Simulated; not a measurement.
Here is the system:

YPt3:
```
CELL_PARAMETERS angstrom
     -2.02369     2.02369     4.16622
      2.02369    -2.02369     4.16622
      2.02369     2.02369    -4.16622
ATOMIC_POSITIONS crystal
  Pt 0.50000 0.50000 0.00000
  Pt 0.75000 0.25000 0.50000
  Pt 0.25000 0.75000 0.50000
  Y  0.00000 0.00000 0.00000
```

This is the PBEsol-relaxed structure.

### Question
All from the unnamed program at the PBEsol level (PAW), unless another level is named. Estimate the density of states at the Fermi level.

### Answer
1.2 states/eV per atom (mean over ±0.08 eV).

### Question
What about the formation energy from the elements (no fitted shifts)?

### Answer
-0.83 eV/atom.

Space group I4/mmm. A made-up cell: these elements were put on the sites of a structure type; neither database checked (COD, Materials Project) lists it. COD files the formula under space group No. 221. Its standing as an ambient phase is unchecked. The cell was relaxed with PBEsol under the symmetry of its start; whether a distortion lowers the energy is not shown. The run is not spin-polarised. The references are the lowest solids computed at this level, not always the standard phases. Scalar-relativistic: spin–orbit coupling is off unless named, which matters more the heavier the elements.

Potentials: the earlier of the program's two PAW sets. The files were generated under PBE; for other functionals the program regenerates the frozen cores, and for LDA and PBEsol the local potential too.
